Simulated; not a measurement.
SrVHO2 in space group P4/mmm (No. 123; Sr on 1d, V on 1a, O on 2f, H on 1b) at seven volumes, r²SCAN (plane waves, PAW), shape and atoms relaxed at each. One row is withheld.

```csv
V (Å³/atom),P (GPa)
10.291,?
10.630,9.51
10.969,4.38
11.309,0.00
11.648,-3.74
11.987,-6.94
12.326,-9.67
```

Problem. Fit the shown pressures and predict the withheld one.

Solution. Third-order Birch–Murnaghan: P = (3/2)B₀(x^(7/2) − x^(5/2))[1 + (3/4)(B′ − 4)(x − 1)] with x = (V₀/V)^(2/3). Least squares on the six rows gives V₀ = 11.309 Å³/atom, B₀ = 134.7 GPa, B′ = 4.24. At V = 10.291, x = 1.0649 and P = 15.53 GPa. The run itself gave 15.53 GPa.

The start of the workflow was typed in or built on a structure type; neither database checked (COD, Materials Project) lists it. Whether it is the stable phase at ambient conditions was not checked. The r²SCAN relaxation kept the symmetry of its start, as lowered by the spin order; whether a distortion lowers the energy is not shown. Spin order of the final state: antiferromagnetic, chosen from 4 collinear starts compared on coarse meshes (ties went to the first, and starts can fall back to one state), not a proven ground state. Other orbital occupations within this spin state were not tried. No Hubbard U is applied.

Potentials: the earlier of the program's two PAW sets. The files were generated under PBE; for other functionals the program regenerates the frozen cores, and for LDA and PBEsol the local potential too.
